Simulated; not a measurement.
Input file for the program:

Input:
```yaml
crystal:
  lattice:
    - [4.0096212083, 0.0, 0.0]
    - [0.0, 4.0096212083, 0.0]
    - [0.0, 0.0, 3.6616641245]
  atoms:
    - { symbol: Mn, position: [0.0, 0.0, 0.0], spin: 4.18 }
    - { symbol: Mn, position: [0.5, 0.5, 0.0], spin: -4.18 }
    - { symbol: Pt, position: [0.5, 0.0, 0.5], spin: 0.0 }
    - { symbol: Pt, position: [0.0, 0.5, 0.5], spin: 0.0 }
kpoints:
  mp_grid: { grid: [10, 10, 11] }
hamiltonian:
  xc: r2scan
  pseudopotentials: { paw: { folder: ./paw }, kind: paw }
magnetization: { spin_polarized: true }
scf:
  occupations: { method: gaussian, width: 0.1 }
checkpoint: { read: metal.run }
output: { write_density: true, elf: true, volumetric_format: npy }
basis: { fft_grid_basis: typed }
```

Output (shortened):

```
Pseudopotential: Mn, paw, valence charge 15
Pseudopotential: Pt, paw, valence charge 18
Functional definition: r2SCAN
Crystal: 4 atoms, lattice volume = 58.869 Å³
Basis set: ecut = 500 eV, 1509 PW (Γ), exchange–correlation on 120×120×108 points (64 copies of the dense FFT grid, shifted against one another)
Bands: 45, of which v1, the nominal top of the filled ones, is band 33 counted from 1 (32 counted from 0)
Symmetry: 16 space group operations
Space group: P4/mmm (ITA 123), of the structure as read, at distance tolerance 3.9e-5 Å
k-points: 126 of 1100
Stability of the state it starts from, as read at its close in the collinear treatment (another_mixer)
Starting moments: Σ|m| = 8.36 μB on 2 of 4 sites; this step starts from the density that it was given
the translation (0.5, 0.5, 0) carries every atom to within crystal.symmetry.tolerance of an atom of its element with the starting moment reversed, but both …
iter 1 solved again at ethr=2.61e-8 eV; its pass at ethr=3.10e-3 eV (dr2=1.72e-5 eV) is discarded
SCF iter   1: F=—  HF=-32887.522006 eV  |F-HF|=—  |Δ(HF+E_count)|=         —  Δρ=1.26e-7 (↑1.26e-7 ↓1.22e-7)  dr2=2.10e-11  dr2_τ=9.81e-13  dr2_m=7.29e-13  M=0.000 μB ∫|m|=8.579 μB  β_m=0.30  ethr=2.61e-8  ⟨swp⟩=4.2  Hψ=73134  notcnv=0
preconditioner: auto → Kerker (q_TF=auto, 2.781 Å⁻¹)
spin=Collinear: Kerker preconditioning applied to the charge; magnetization (m = ρ↑ − ρ↓) channel mixes plain (no charge-response kernel on spin).
SCF iter   2: F=-32887.522006 eV  HF=-32887.522006 eV  |F-HF|=3.64e-11  |Δ(HF+E_count)|=   3.16e-7  Δρ=1.46e-7 (↑1.45e-7 ↓1.46e-7)  dr2=3.43e-11  dr2_τ=1.64e-12  dr2_m=8.50e-13  M= 0.000 μB ∫|m|=8.579 μB  ethr=1.00e-12  ⟨swp⟩=6.3  Hψ=40215  notcnv=0
SCF 1 converged in 2 iterations: F = -32887.522006 eV  dr2 = 3.43e-11
Stability not checked (another_mixer)
SCF converged after 2 iterations
Magnetization:  0.0000 μB (33.0000 up, 33.0000 down)
Absolute magnetization: 8.5986 μB (∫|ρ↑−ρ↓|, with the PAW one-centre terms)
Spin contamination: 4.4980 ħ² per cell (⟨S²⟩ above its minimum at these occupations)
Per-site moments (μB) at R_I (Å): [(4.045577280147415, 1.1199364819430706), (-4.045577286685253, 1.1199364819430706), (3.3627515692141196e-9, 1.1199364819430706), (3.3627530815899647e-9, 1.1199364819430706)]
Free energy (F): -32887.522006 eV
Harris-Foulkes:  -32887.522006 eV  (|F-HF|=3.64e-11)
Internal energy: -32887.519381 eV  (E = F + TS)
E sigma→0 (E₀):  -32887.520694 eV
Entropy (-TS):   -0.002625 eV (-0.656 meV/atom)
Fermi energy:    19.802066 eV
--- Per-component energies (eV) ---
  E_band       = -829.871734
  E_kinetic    = 1824.228803
  E_local      = -7091.511994  (includes V_loc(G=0)·N_el)
  E_nonlocal   = 1336.140603
  E_hartree    = 2674.275964
  E_xc         = -648.036899
  E_vxc        = -907.704168  (∫ρ·V_xc dr)
  E_paw        = -21701.315921  (= ΣΔE_a)
  E_vpaw       = -1402.189751  (= ΣTr[D̂ρ^β])
  E_aug_tail   = 0.001580  (compensation charges beyond the density's cutoff)
  E_vtau       = 62.611092  (kinetic-family band-sum trace: ∫τ·v_τ [+ j·A + Jᵃ·Aᵃ] dr)
  E_ewald      = -9280.272198
  E_core_change = -1.029319  (= ΣΔE_core)
  E_smearing   = -0.002625  (= −TS)
  E_closure    = 0.000000  (closes the sum)
  Σ components = -32887.522006   (vs F -32887.522006, Δ=0.00e0)
  [band-id]    e_kinetic+e_local+e_nonlocal+2·e_hartree+e_vxc+e_vpaw+e_augmentation_tail+e_vtau = -829.871907   (vs E_band -829.871734, Δ=-1.73e-4)
--- Band table (eV; the first three rows and the last of 252) ---
  k-point 0 ↑: bands = ["-81.2355", "-81.2169", "-65.8995", "-60.2597", "-34.8803", "-34.8803", "-34.8066", "-34.7525", "-34.6809", "-34.6809", "-33.3827", "-33.3827", "-33.3165", "-27.7818", "-27.7818", "-27.7114", "9.6401", "12.6803", "13.2903", "13.3728", …
  k-point 1 ↑: bands = ["-81.2355", "-81.2169", "-65.8995", "-60.2597", "-34.8796", "-34.8796", "-34.8063", "-34.7532", "-34.6806", "-34.6806", "-33.3835", "-33.3835", "-33.3178", "-27.7820", "-27.7820", "-27.7123", "9.7554", "12.7399", "13.3295", "13.4114", …
  k-point 2 ↑: bands = ["-81.2354", "-81.2168", "-65.8995", "-60.2596", "-34.8779", "-34.8779", "-34.8057", "-34.7553", "-34.6798", "-34.6798", "-33.3856", "-33.3856", "-33.3214", "-27.7827", "-27.7827", "-27.7147", "10.0909", "12.9079", "13.4356", "13.5218", …
  k-point 125 ↓: bands = ["-81.2260", "-81.2260", "-65.8993", "-60.2594", "-34.9188", "-34.8904", "-34.7949", "-34.7949", "-34.6688", "-34.6506", "-33.3820", "-33.3820", "-33.3128", "-27.7825", "-27.7825", "-27.7146", "12.8609", "12.9324", "12.9324", …
```

Cost: very roughly 40 core-seconds on shared cores.

The start of the workflow was typed in or built on a structure type; the Crystallography Open Database files this formula in space group No. 123, but the cells were not matched. Its standing as an ambient phase is unchecked. The r²SCAN relaxation kept the symmetry of its start, as lowered by the spin order; its stability against distortions is not shown here. The final state is antiferromagnetic, chosen from 5 collinear starts compared on coarse meshes (ties went to the first, and starts can fall back to one state), not a proven ground state. Other orbital occupations within this spin state were not tried. For itinerant 3d metals, meta-GGAs of the SCAN family and hybrids are commonly reported to give too large moments. Point labels and valley counts follow the cell and symmetry of the run, lower than the named group. Spin–orbit coupling is left out wherever it is not named.

Potentials: the earlier of the program's two PAW sets. The files were generated under PBE; for other functionals the program regenerates the frozen cores, and for LDA and PBEsol the local potential too.

The program is a plane-wave DFT code.
